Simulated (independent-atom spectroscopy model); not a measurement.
**Angle-resolved photoemission from 5.6 nm Bi₂Se₃ on Al₂O₃**

Calculated: angle-resolved photoelectron peak ratio of a uniform film on a substrate, with effective attenuation lengths from TPP-2M inelastic mean free paths (nominal band gaps) corrected for elastic scattering by the single-scattering albedo, Dirac-Hartree-Slater cross sections, magic-angle geometry in the dipole approximation. Angles are from the surface normal. Film Bi₂Se₃ (6.06 g/cm³) on Al₂O₃ (3.95 g/cm³), photon energy 9251.7 eV, peaks Bi 3p3/2 (film) and Al 1s (substrate).

Attenuation lengths: 8.82 nm for the film peak in the film, 10.9 nm for the substrate peak in the film and 12.7 nm in the substrate.

The ratio is R = R∞·[1 − exp(−d/(L_f cos θ))]/exp(−d/(L_s cos θ)), with L_f and L_s the first two lengths and R∞ = 1.557 the ratio of the bulk signals, which holds the third.

```tsv
emission angle (°)	film/substrate ratio
0	1.22
10	1.25
20	1.32
30	1.46
40	1.72
45	1.91
50	2.17
55	2.55
```
